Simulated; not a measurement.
**CaI: what symmetry allows forces and stress to be**

```yaml
crystal:
  lattice:
    - [4.14682, 0.00000, 0.00000]
    - [-2.07341, 3.59125, 0.00000]
    - [0.00000, 0.00000, 4.57623]
  atoms:
    - { symbol: Ca, position: [0.00000, 0.00000, 0.50000] }
    - { symbol: I, position: [0.66667, 0.33333, 0.03278] }
```

Level of theory: DFT PBE, scalar-relativistic, plane waves, PAW.

Settings: cutoff 420 eV, Γ-centred mesh 12×12×8 on the computed 2-atom cell, Gaussian smearing of 0.10 eV; no spin polarisation.

This distorted cell has space group P3m1, with 6 operations.

Q: Without a calculation: in which directions can each atom feel a force?

A: A force must be left unchanged by every operation that keeps its atom in place, so it lies in the space that those operations leave fixed. Atoms that the group maps onto each other feel forces of one size.
```csv
atom,site symmetry,operations at the site,equivalent to atom,allowed force (Cartesian)
Ca1,3m.,6,1,"along (0.00, 0.00, 1.00)"
I2,3m.,6,2,"along (0.00, 0.00, 1.00)"
```

That leaves 2 independent force components of 6, tied by 1 condition that the forces sum to zero, so 1 remains. A relaxation in this cell that keeps the symmetry moves the atoms in these directions alone.

Q: And the stress tensor?

A: It must be invariant under the point group, which leaves 2 independent components: yz, xz, xy vanish; xx = yy.

Q: Do the computed values obey this?

A: Yes. Forces (eV/Å):
```
Ca1  0.000  0.000  0.302
I2   0.000  0.000 -0.301
```

Stress (GPa, compression positive, xx yy zz yz xz xy): 0.04 0.04 -0.01 0.00 0.00 0.00. The program imposes the same operations on density, forces and stress, so this confirms the analysis and is no independent test of the calculation.

 Spin polarisation was left out, and a magnetic state may lie lower.

Run time: the PBE single point behind this (2 atoms in its input) needed 9.8 s of wall time on one thread (processor not recorded). The program was a development build.
